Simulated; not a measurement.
Consider the following.

SrZnIn$_{3}$ (space group I4mm)

```
CELL_PARAMETERS angstrom
     -2.29007     2.29007     6.00847
      2.29007    -2.29007     6.00847
      2.29007     2.29007    -6.00847
ATOMIC_POSITIONS crystal
  Sr 0.00560 0.00560 0.00000
  Zn 0.61353 0.61353 0.00000
  In 0.74161 0.24161 0.50000
  In 0.24161 0.74161 0.50000
  In 0.39765 0.39765 0.00000
```

Equation-of-state scan: isotropic scaling of the cell above, V₀ being its volume. The atoms relax within the cell's symmetry.

These are PBEsol (plane waves to 420 eV, PAW, scalar-relativistic) values and carry that method's errors. k mesh 14×14×14 (Γ-centred), Fermi-Dirac smearing 0.05 eV. E stands for the smeared free energy. Compression counts positive. With the shape held, the modulus is that of even scaling; a crystal free to change shape is softer. SrZnIn3 was relaxed with its symmetry unable to fall. This structure of SrZnIn3 comes from the Materials Project and wasn't matched to a measured cell, so whether it has been observed is unchecked. The zero of ΔE is the relaxed starting cell.

The scan covers V/V₀ from 0.900 to 1.100 in 13 points.

**Question.** What is ΔE at V/V₀ = 0.900?

**Answer.** 46 meV/atom.

**Question.** What is ΔE at V/V₀ = 1.100?

**Answer.** 31 meV/atom.

**Question.** What pressure does the cell carry at V/V₀ = 0.900?

**Answer.** 6.5 GPa.

(Under strain, the slope of the energy per volume gives the stress and its curvature an elastic modulus.)
